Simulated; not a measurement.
## Ti₂Cu, first-principles data

Ti₂Cu:
```
Ti2Cu
1.0
   -1.43232     1.43232     5.23458
    1.43232    -1.43232     5.23458
    1.43232     1.43232    -5.23458
Ti Cu
2 1
Cartesian
  0.00000   0.00000   6.92308
  0.00000   0.00000   3.54609
  0.00000   0.00000   0.00000
```

Space group I4/mmm (No. 139), MoSi2 or CaC2 type; conventional cell a = b = 2.865 Å, c = 10.469 Å, α = β = γ = 90.00°.

Method: DFT-LDA with PAW potentials. Structure relaxed to zero pressure with the same functional. Other levels are named where they apply.

Cell and energy:

| Quantity | Value |
|---|---|
| Volume per atom | 14.32 Å³ |
| Density | 6.16 g/cm³ |
| Formation energy from the elements (no fitted shifts) | -0.11 eV/atom |

Electronic structure:

| Item | Value |
|---|---|
| Electronic character | metallic (no gap) |
| Density of states at the Fermi level | 0.52 states/eV per atom (mean over ±0.08 eV) |

Mechanics:

| Property | Result |
|---|---|
| Bulk modulus (Birch–Murnaghan fit) | 147 GPa |
| Pressure derivative B′ | 4.0 |

Phonons:

| Item | Result |
|---|---|
| Highest zone-centre frequency | 300 cm^-1 |
| Zone-centre stability | no imaginary mode at Γ |

The first step of the workflow began from a Materials Project structure, measured or hypothetical; the Crystallography Open Database copy checked does not list it. Whether it is the stable phase at ambient conditions was not checked. The LDA relaxation kept the symmetry of its start. The run is not spin-polarised. As this level gives no gap, phonon frequencies hold no LO–TO term and depend on the k-mesh and smearing (Fermi–Dirac, 0.1 eV here). Axis ratios of metals converge slowly with the k-mesh, so a and c are less sure than the volume. The references are the lowest solids computed at this level, not always the standard phases.

Potentials: the later of the program's two PAW sets.
